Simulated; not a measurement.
**ThGe2Pd2: reading a single point**

```yaml
crystal:
  lattice:
    - [0.00000, 4.29185, 0.00000]
    - [4.29185, 0.00000, 0.00000]
    - [2.14593, 2.14593, -5.04829]
  atoms:
    - { symbol: Th, position: [0.00000, 0.00000, 0.00000] }
    - { symbol: Pd, position: [0.75000, 0.25000, 0.50000] }
    - { symbol: Pd, position: [0.25000, 0.75000, 0.50000] }
    - { symbol: Ge, position: [0.37500, 0.37500, 0.25000] }
    - { symbol: Ge, position: [0.62500, 0.62500, 0.75000] }
```

Level: r2SCAN, no spin polarisation; 500 eV; 9×9×9 Γ-centred mesh; gaussian occupations (width 0.0628 eV); the program, fixed geometry.

**Question.** Is the cell too large or too small?

**Answer.** The pressure is 3.2 GPa (compression positive), so with the atoms held at these fractions the cell would first expand. The principal stresses 2.2, 3.7, 3.7 GPa differ, so its shape would change too.

**Question.** How is the charge shared?

**Answer.** Bader charges in e: Th +1.87, Ge -0.26, Pd -0.68. In the mean Th gives up most and Pd takes most.

**Question.** What is the formation energy?

**Answer.** -0.83 eV an atom against the elements' usual phases (free molecules for gases, crystals otherwise, with no correction for O₂ or N₂), so it is bound against them; other compounds may still compete. Relaxing would lower it.

**Question.** Metal or insulator?

**Answer.** It is a metal, with about 2.2 states/eV a cell as the mean within 0.25 eV of the Fermi level, mostly Th d (26 %), Ge p (26 %) and Pd d (25 %).

**Question.** Where is the largest force?

**Answer.** The largest is on Ge4 (and as large on other atoms): 0.72 eV/Å, components (0.00, 0.00, 0.72). It makes 120° with the line to a nearest neighbour, Pd2 at 2.49 Å.

**Question.** What do density and ELF say about some of the short contacts?

**Answer.** Pd–Ge at 2.49 Å: least valence density 0.43 e/Å³ and ELF 0.36 there. Ge–Ge at 2.52 Å: least valence density 0.41 e/Å³ and ELF 0.59 there. Th–Ge at 3.29 Å: least valence density 0.17 e/Å³ and ELF 0.17 there. Both are smooth PAW fields, read partly inside the augmentation spheres.

Origin: a database entry at a rescaled volume.

The run behind this (5 atoms in its input) took 97 s of wall time on one thread (processor not recorded). The program was a development build.
